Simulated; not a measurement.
A starting guess for SiO2:

```yaml
crystal:
  lattice:
    - [4.66143, 0.00000, 0.00000]
    - [0.00000, 4.49128, 0.00000]
    - [0.00000, 0.00000, 4.49925]
  atoms:
    - { symbol: Si, position: [0.03000, 0.26700, 0.25000] }
    - { symbol: Si, position: [0.97000, 0.73300, 0.75000] }
    - { symbol: Si, position: [0.53000, 0.73300, 0.25000] }
    - { symbol: Si, position: [0.47000, 0.26700, 0.75000] }
    - { symbol: O, position: [0.36100, 0.06800, 0.10600] }
    - { symbol: O, position: [0.63900, 0.93200, 0.60600] }
    - { symbol: O, position: [0.86100, 0.93200, 0.10600] }
    - { symbol: O, position: [0.13900, 0.06800, 0.60600] }
    - { symbol: O, position: [0.22900, 0.53700, 0.00000] }
    - { symbol: O, position: [0.77100, 0.46300, 0.50000] }
    - { symbol: O, position: [0.72900, 0.46300, 0.00000] }
    - { symbol: O, position: [0.27100, 0.53700, 0.50000] }
```

Q: What pressure and largest force component does the unnamed program at the r²SCAN level (PAW) find here?

A: -14.3 GPa and 1.73 eV/Å.

Q: Cell and atoms are relaxed under the start's symmetry. What changes?

A: The volume shrinks by 2.6 % and the energy changes by -653 meV/atom; space group Pbcn (from Pca2_1). Structure at the end of this first relaxation, on a 5×5×5 k-mesh:
```yaml
crystal:
  lattice:
    - [5.02951, 0.00000, 0.00000]
    - [0.00000, 4.07134, 0.00000]
    - [0.00000, 0.00000, 4.48241]
  atoms:
    - { symbol: Si, position: [0.09812, 0.25000, 0.28533] }
    - { symbol: Si, position: [0.90188, 0.75000, 0.78533] }
    - { symbol: Si, position: [0.59812, 0.75000, 0.28533] }
    - { symbol: Si, position: [0.40188, 0.25000, 0.78533] }
    - { symbol: O, position: [0.36795, 0.01885, 0.11571] }
    - { symbol: O, position: [0.63205, 0.98115, 0.61571] }
    - { symbol: O, position: [0.86795, 0.98115, 0.11571] }
    - { symbol: O, position: [0.13205, 0.01885, 0.61571] }
    - { symbol: O, position: [0.13205, 0.48115, 0.95495] }
    - { symbol: O, position: [0.86795, 0.51885, 0.45495] }
    - { symbol: O, position: [0.63205, 0.51885, 0.95495] }
    - { symbol: O, position: [0.36795, 0.48115, 0.45495] }
```

The start is a made-up cell: these elements were put on the sites of a structure type. It relaxes to the α-PbO2-type structure of seifertite, a known high-pressure form of silica. This is not the phase stable at ambient conditions, which is quartz (space group No. 152 or 154, by handedness). The cell was relaxed with r²SCAN under the symmetry of its start; its stability against distortions is not shown here.

Potentials: the earlier of the program's two PAW sets. The files were generated under PBE; for other functionals the program regenerates the frozen cores, and for LDA and PBEsol the local potential too.
